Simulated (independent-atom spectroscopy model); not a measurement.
## AlIr: ion backscattering

Material: AlIr, density 13.553 g/cm³ (from a DFT-relaxed cell). Simulated ion backscattering from a thin film (Rutherford cross sections with L'Ecuyer screening, mean atomic weights, no energy loss or resonances); ideal resolution, and atoms about as light as the ion give no peak.

Input settings:

```yaml
task: "rbs"
elements: ["Al", "Ir"]
counts: [1, 1]
density: 13.553   # g/cm^3
ion: "He"
ion_energy: 2.0   # MeV
scattering_angle: 170   # deg
```

Conditions: 2 MeV ⁴He ions, scattering angle 170°.

```csv
energy (keV),assignment,relative intensity,kinematic factor,cross section (b/sr)
1105,Al,2.8,0.5525,0.212
1841,Ir,100.0,0.9207,7.67
```
